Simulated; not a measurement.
## RaF₂ in the fluorite structure

The computed numbers are results of LDA, scalar-relativistic (no spin polarisation) in a plane-wave PAW code at 600 eV, 8×8×8 k-mesh, Gaussian smearing of 0.05 eV; PAW files: the program's generated set soft_2.

```
CELL_PARAMETERS angstrom
0.00000 3.12452 3.12452
3.12452 0.00000 3.12452
3.12452 3.12452 0.00000
ATOMIC_POSITIONS crystal
Ra 0.00000 0.00000 0.00000
F 0.25000 0.25000 0.25000
F 0.75000 0.75000 0.75000
```

The start was a prototype's sites filled with these elements; the Crystallography Open Database holds the compound in this structure.

The run above is the reference. The same cell was run again with other input settings; several of them aren't fit for production, so the rows show the settings' effect and aren't properties of the material.

| keys changed | outcome | ΔE (meV/atom) | P (GPa) | gap on the mesh (eV) | cell moment (μB) | largest force component (eV/Å) | SCF iterations | rough core-seconds | new warnings |
| --- | --- | --- | --- | --- | --- | --- | --- | --- | --- |
| none (reference) | converged | 0.0 | -0.4 | 5.89 | – | 0.000 | – | – | – |
| scf.n_extra_bands: 16; basis.xc_grid: 2 | converged | 0.0 | -0.4 | 5.89 | – | 0.000 | 8 | 10 | – |

ΔE is the energy with the smearing extrapolated to zero. It is left out where the change alters the Hamiltonian or the spin treatment. The varied runs start from atomic densities (corrected by the program's trained start where that serves), with the default search for lower states unless a row changes it.

Q: What happens with these changes: crystal.symmetry: {"detect": false}; scf.lower_state_search: "full"; kpoints.mp_grid.grid: [8, 8, 8] → [6, 6, 6]?

A: outcome converged, ΔE (meV/atom) 0.0, P (GPa) -0.4, gap on the mesh (eV) 5.92, largest force component (eV/Å) 0.000, SCF iterations 8, rough core-seconds 160.

Q: What happens with these changes: hamiltonian.xc: "lda" → "rpbe"; hamiltonian.dispersion: "d3bjatm"?

A: outcome converged, P (GPa) -2.9, gap on the mesh (eV) 6.56, largest force component (eV/Å) 0.000, SCF iterations 9, rough core-seconds 10.

The pair part of a dispersion correction pulls inward (a three-body part mostly pushes out), and in metals and ionic crystals with large ions it often overbinds.

At this volume the pressure is -0.38 GPa; it isn't quite the equilibrium of this level of theory.

Of the reference: Semilocal functionals underestimate band gaps, commonly by a third or more. Scalar-relativistic only: spin–orbit splittings of the heavy atoms' levels are missing.

Hardware for the timed runs behind this: 4 threads of Arm Neoverse N1. The hosts were shared, and the program was a development build.
